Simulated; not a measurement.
A run. Input:

Input:
```yaml
crystal:
  lattice:
    - [0.0, 2.4046636819, 2.4046636819]
    - [2.4046636819, 0.0, 2.4046636819]
    - [2.4046636819, 2.4046636819, 0.0]
  atoms:
    - { symbol: B, position: [0.75, 0.75, 0.75] }
    - { symbol: As, position: [0.0, 0.0, 0.0] }
kpoints:
  mp_grid: { grid: [10, 10, 10] }
  band_path:
    path:
      - [[0.0, 0.0, 0.0], [0.5, 0.0, 0.5], [0.625, 0.25, 0.625]]  # Γ-X-U
      - [[0.375, 0.375, 0.75], [0.0, 0.0, 0.0], [0.5, 0.5, 0.5], [0.5, 0.25, 0.75], [0.5, 0.0, 0.5]]  # K-Γ-L-W-X
      - [VBM, CBM]
    npoints: 18
basis: { xc_grid: 2 }
hamiltonian:
  xc: pbe
  pseudopotentials: { paw: { folder: ./paw }, kind: paw }
scf:
  n_extra_bands: 8
  convergence: { dr2_threshold: 0.0000000001 }
  occupations: { method: fixed }
checkpoint: { write: static.run }
output:
  forces: true
  stress: true
  eigenvalues: true
  cutoff_correction: 700 eV
  dos:
    e_range: [-15.0, 12.0]
    de: 0.05
    nscf_kmesh: { grid: [15, 15, 15] }
    projected: { site_lists: { cell: [As, B] } }
```

Output (shortened):

```
Pseudopotential: B, paw, valence charge 3
Pseudopotential: As, paw, valence charge 15
Functional definition: PBE
Crystal: 2 atoms, lattice volume = 27.809 Å³
Basis set: ecut = 420 eV, 537 PW (Γ), exchange–correlation on 48×48×48 points (8 copies of the dense FFT grid, shifted against one another)
Bands: 17, of which v1, the nominal top of the filled ones, is band 9 counted from 1 (8 counted from 0)
Symmetry: 24 space group operations
Space group: F-43m (ITA 216), of the structure as read, at distance tolerance 3.0e-5 Å
k-points: 47 of 1000 (time reversal used)
SCF iter   1: F=—  HF=-5012.713068 eV  |F-HF|=—  |Δ(HF+E_count)|=         —  Δρ=7.54e-2  dr2=2.06e0  ethr=3.10e-3  ⟨swp⟩=4.2  Hψ=3657  notcnv=0  defer=226
preconditioner: auto → none
SCF iter   2: F=—  HF=-5012.143215 eV  |F-HF|=—  |Δ(HF+E_count)|=   5.70e-1  Δρ=2.54e-2  dr2=1.58e-1  ethr=3.10e-3  ⟨swp⟩=2.2  Hψ=1418  notcnv=0  defer=228
SCF iter   3: F=—  HF=-5012.112333 eV  |F-HF|=—  |Δ(HF+E_count)|=   3.09e-2  Δρ=1.11e-2  dr2=2.30e-2  ethr=8.76e-4  ⟨swp⟩=2.4  Hψ=989  notcnv=0  defer=272
SCF iter   4: F=—  HF=-5012.112131 eV  |F-HF|=—  |Δ(HF+E_count)|=   2.02e-4  Δρ=4.31e-3  dr2=4.03e-3  ethr=1.28e-4  ⟨swp⟩=2.8  Hψ=1039  notcnv=0  defer=275
SCF iter   5: F=—  HF=-5012.111452 eV  |F-HF|=—  |Δ(HF+E_count)|=   6.79e-4  Δρ=9.25e-4  dr2=1.71e-4  ethr=2.24e-5  ⟨swp⟩=3.0  Hψ=1158  notcnv=0  defer=275
SCF iter   6: F=—  HF=-5012.111472 eV  |F-HF|=—  |Δ(HF+E_count)|=   1.98e-5  Δρ=1.10e-4  dr2=2.16e-6  ethr=9.48e-7  ⟨swp⟩=3.0  Hψ=1142  notcnv=0  defer=273
SCF iter   7: F=—  HF=-5012.111473 eV  |F-HF|=—  |Δ(HF+E_count)|=   1.02e-6  Δρ=7.38e-6  dr2=1.13e-8  ethr=1.20e-8  ⟨swp⟩=2.0  Hψ=976  notcnv=0  defer=157
SCF iter   8: F=—  HF=-5012.111473 eV  |F-HF|=—  |Δ(HF+E_count)|=   1.97e-8  Δρ=4.98e-7  dr2=6.47e-11  ethr=1.00e-12  ⟨swp⟩=9.0  Hψ=5160  notcnv=0
SCF iter   9: F=-5012.111473 eV  HF=-5012.111473 eV  |F-HF|=0.00e0  |Δ(HF+E_count)|=  3.64e-11  Δρ=4.87e-8  dr2=5.86e-13  ethr=1.00e-12  ⟨swp⟩=4.0  Hψ=2215  notcnv=0
SCF 1 converged in 9 iterations: F = -5012.111473 eV  dr2 = 5.86e-13
NSCF: frozen V_eff on 16 k-points
NSCF: frozen V_eff on 16 k-points
NSCF: frozen V_eff on 16 k-points
NSCF: frozen V_eff on 1 k-points
NSCF: frozen V_eff on 3 k-points
NSCF: frozen V_eff on 13 k-points
NSCF: frozen V_eff on 11 k-points
NSCF: frozen V_eff on 4 k-points
NSCF: frozen V_eff on 13 k-points
NSCF: frozen V_eff on 9 k-points
NSCF: frozen V_eff on 5 k-points
NSCF: frozen V_eff on 8 k-points
NSCF: frozen V_eff on 4 k-points
NSCF: frozen V_eff on 4 k-points
NSCF: frozen V_eff on 12 k-points
NSCF: frozen V_eff on 4 k-points
NSCF: frozen V_eff on 6 k-points
NSCF: frozen V_eff on 4 k-points
NSCF: frozen V_eff on 129 k-points
NSCF: frozen V_eff on 120 k-points
SCF converged after 9 iterations
Free energy (F): -5012.111473 eV
Harris-Foulkes:  -5012.111473 eV  (|F-HF|=0.00e0)
Internal energy: -5012.111473 eV  (E = F + TS)
E sigma→0 (E₀):  -5012.111473 eV
Estimated correction to a cutoff of 700 eV: -0.001549 eV
Fermi energy:    10.388625 eV
--- Per-component energies (eV) ---
  E_band       = -222.730358
  E_kinetic    = 146.025122
  E_local      = -1972.485328  (includes V_loc(G=0)·N_el)
  E_nonlocal   = -384.213032
  E_hartree    = 1108.203097
  E_xc         = -103.044310
  E_vxc        = -112.234950  (∫ρ·V_xc dr)
  E_paw        = -2092.422343  (= ΣΔE_a)
  E_vpaw       = -116.228339  (= ΣTr[D̂ρ^β])
  E_aug_tail   = -0.000005  (compensation charges beyond the density's cutoff)
  E_ewald      = -1714.174673
  E_smearing   =  0.000000  (= −TS)
  E_closure    = 0.000000  (closes the sum)
  Σ components = -5012.111473   (vs F -5012.111473, Δ=0.00e0)
  [band-id]    e_kinetic+e_local+e_nonlocal+2·e_hartree+e_vxc+e_vpaw+e_augmentation_tail = -222.730338   (vs E_band -222.730358, Δ=1.95e-5)
--- Forces (eV/Å), atoms counted from 1 ---
  atom   1  B      0.00000000     0.00000000     0.00000000
  atom   2  As     0.00000000     0.00000000     0.00000000
  max |Σ_I F_I| component: 4.93e-16 eV/Å
--- Stress (GPa, compression-positive) ---
       -0.000891       0.000000       0.000000
        0.000000      -0.000891       0.000000
        0.000000       0.000000      -0.000891
  P = ⅓ Tr σ = -0.0009 GPa (-0.009 kbar)
--- Band table (eV; the first three rows and the last of 47) ---
  k-point 0: bands = ["-25.4061", "-25.4061", "-25.4061", "-25.3862", "-25.3862", "-4.8296", "10.3886", "10.3886", "10.3886", "13.6431", "13.6431", "13.6431", "14.8024", "19.8754", "23.4327", "23.4327", "24.7358"]
  k-point 1: bands = ["-25.4058", "-25.4054", "-25.4054", "-25.3861", "-25.3861", "-4.6686", "9.0052", "10.0944", "10.0944", "13.7428", "14.0320", "14.0320", "15.7280", "20.5050", "22.3302", "22.3302", "24.2105"]
  k-point 2: bands = ["-25.4051", "-25.4037", "-25.4037", "-25.3859", "-25.3859", "-4.1940", "6.6750", "9.5318", "9.5318", "13.4951", "14.7396", "14.7396", "17.4013", "21.5029", "21.6013", "21.6013", "24.1772"]
  k-point 46: bands = ["-25.4047", "-25.3978", "-25.3918", "-25.3889", "-25.3829", "-0.6218", "2.3743", "5.1547", "5.4059", "14.9105", "15.1945", "18.0977", "18.2342", "22.5670", "25.7449", "26.1390", "29.0005"]
```

Cost: around 7 core-seconds (rough) on shared cores.

The cell was relaxed with PBE under the symmetry of its start. Spin–orbit coupling is left out wherever it is not named.

Potentials: the earlier of the program's two PAW sets.

The program is a plane-wave DFT code.
